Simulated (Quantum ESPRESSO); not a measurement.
```
SnF6H8N2
1.0
    6.22358     0.00000     0.00000
   -3.11179     5.38977     0.00000
    0.00000     0.00000     4.93750
Sn H N F
1 8 2 6
Cartesian
  0.00000   0.00000   0.00000
  0.00000   3.59318   4.25826
  3.11179   1.79659   0.67925
  0.83726   4.07658   2.86541
  2.27452   1.31320   2.07210
 -0.83726   4.07658   2.86541
  3.94905   1.31320   2.07210
  0.00000   2.62639   2.86541
  3.11179   2.76338   2.07210
  0.00000   3.59318   3.23050
  3.11179   1.79659   1.70701
  1.42824   0.82459   3.80561
  1.68355   4.56518   1.13190
  4.79534   0.82459   3.80561
 -1.68355   4.56518   1.13190
  3.11179   3.74059   3.80561
  0.00000   1.64919   1.13190
```
The cell was made here from a computed Materials Project entry: strained by +2 % along the unique axis and by -1 % across it, atoms relaxed (PBE without dispersion, pw.x of a modified build of Quantum ESPRESSO, symmetry kept). The parent is SnH8(NF3)2 in P-3m1; whether this form has been observed was not checked. Stability against distortions was not tested.

A lattice sum over point charges, one formal value an element (Sn +4, H +1, N -3, F -1), with no Sternheimer factor, costs far less than a self-consistent run. Taken along the main axis of each site's self-consistent tensor, it gives:

| site | V along that axis, point charges (a.u.) |
|---|---|
| Sn (atom 1) | 0.008 |
| H1 (atoms 2, 3) | -0.740 |
| H2 (atoms 4, 5, 6, 7, 8, 9) | -0.715 |
| N (atoms 10, 11) | 0.014 |
| F (atoms 12, 13, 14, 15, 16, 17) | 0.134 |

### Question
How do the values of a PBE PAW density (pw.x of Quantum ESPRESSO, JTH datasets) with the all-electron reconstruction of Petrilli and co-workers compare?

### Answer
```json
[
 {"site": "Sn", "Vzz, PAW (a.u.)": "0.089", "PAW over point charges": "11"},
 {"site": "H1", "Vzz, PAW (a.u.)": "0.321", "PAW over point charges": "-0.4"},
 {"site": "H2", "Vzz, PAW (a.u.)": "0.297", "PAW over point charges": "-0.4"},
 {"site": "N", "Vzz, PAW (a.u.)": "0.056", "PAW over point charges": "3.9"},
 {"site": "F", "Vzz, PAW (a.u.)": "1.241", "PAW over point charges": "9.3"}
]
```
Along that axis the sign differs on H1, H2.  Cores are frozen. Against all-electron runs on small test molecules, this scheme's |Vzz| missed by −3 to +1 % on H, under 1 % on N, −6 to +4 % (−29 % in KF) on F. Sn had no test against all-electron runs. Spin–orbit coupling is left out, a limit on Sn.
